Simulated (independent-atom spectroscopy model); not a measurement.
Calculated thin-foil intensities (RBEB ionisation, xraylib yields and rates) for an ideal detector. Only a fixed set of main lines is modelled (Kα, Kβ; from Sc Lℓ, Lη, Lα, Lβ1-4,6,15, Lγ1-3; from Gd Mα and Mβ, which are rough), and Siegbahn partners within 80 eV are merged at their weighted mean. Lines under 0.5 % are left out. Conditions: 60 keV beam, spectrum up to 20 keV.

**Question.** Which composition gives this spectrum?

```
energy (keV)  relative intensity
       0.678                 8.8
       0.693                 2.3
       0.776               100.0
       0.791                28.6
       0.866                 5.5
       0.884                 2.2
       0.907                0.78
       1.012                38.9
       1.035                15.1
       1.107                 2.0
       6.925                91.7
       7.649                12.4
       8.631                26.4
       9.572                 3.6
```

In this model the signal per atom, relative to the largest, is 0.858 for the peak at 0.776, 1.00 for the peak at 1.012.

A. Zn₁₃Co
B. ZnCo₃
C. Zn₂Co
D. Zn₁₁Co₂

**Answer.** B. Assignments: 0.678 Co Lℓ, 0.693 Co Lη, 0.776 Co Lα1,2, 0.791 Co Lβ1, 0.866 Co Lβ3,4, 0.884 Zn Lℓ, 0.907 Zn Lη, 1.012 Zn Lα1,2, 1.035 Zn Lβ1, 1.107 Zn Lβ3,4, 6.925 Co Kα1,2, 7.649 Co Kβ1,3, 8.631 Zn Kα1,2, 9.572 Zn Kβ1,3. Intensity over signal per atom gives Co 100.0/0.858 ≈ 120, Zn 38.9/1.00 ≈ 39, in the ratio 3 : 1.
